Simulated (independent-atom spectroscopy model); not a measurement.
# K₂ZnH₄I₄O₁₄: electron-excited X-ray lines

Material: K₂ZnH₄I₄O₁₄, density 3.964 g/cm³ (from a DFT-relaxed cell). Calculated thin-foil intensities (RBEB ionisation, xraylib yields and rates) for an ideal detector. Only a fixed set of main lines is modelled (Kα, Kβ; from Sc Lℓ, Lη, Lα, Lβ1-4,6,15, Lγ1-3; from Gd Mα and Mβ, which are rough), and Siegbahn partners within 80 eV are merged at their weighted mean. Lines under 0.5 % are left out.

Conditions: 200 keV beam, spectrum up to 20 keV.

Peaks as energy (keV) (assignment, relative intensity): 0.525 (O Kα1,2, 100.0), 0.884 (Zn Lℓ, 0.77), 1.012 (Zn Lα1,2, 13.7), 1.035 (Zn Lβ1, 5.3), 1.107 (Zn Lβ3,4, 0.71), 3.313 (K Kα1,2, 27.6), 3.485 (I Lℓ, 1.9), 3.590 (K Kβ1,3, 3.2), 3.780 (I Lη, 0.65), 3.936 (I Lα1,2, 51.0), 4.221 (I Lβ1, 23.0), 4.292 (I Lβ3,4, 9.4), 4.508 (I Lβ2,15, 7.1), 4.803 (I Lγ1, 3.3), 5.065 (I Lγ2,3, 2.0), 8.631 (Zn Kα1,2, 12.8), 9.572 (Zn Kβ1,3, 1.8).

Question: How do the shares of the listed intensity compare with the atomic fractions?

Answer: O: 37.8 % of the intensity, 56.0 % of the atoms; I: 37.3 % of the intensity, 16.0 % of the atoms; Zn: 13.2 % of the intensity, 4.0 % of the atoms; K: 11.7 % of the intensity, 8.0 % of the atoms. Ionisation cross sections and fluorescence yields differ from line to line. No peak is listed for H (not excited, outside the range or under the cut).
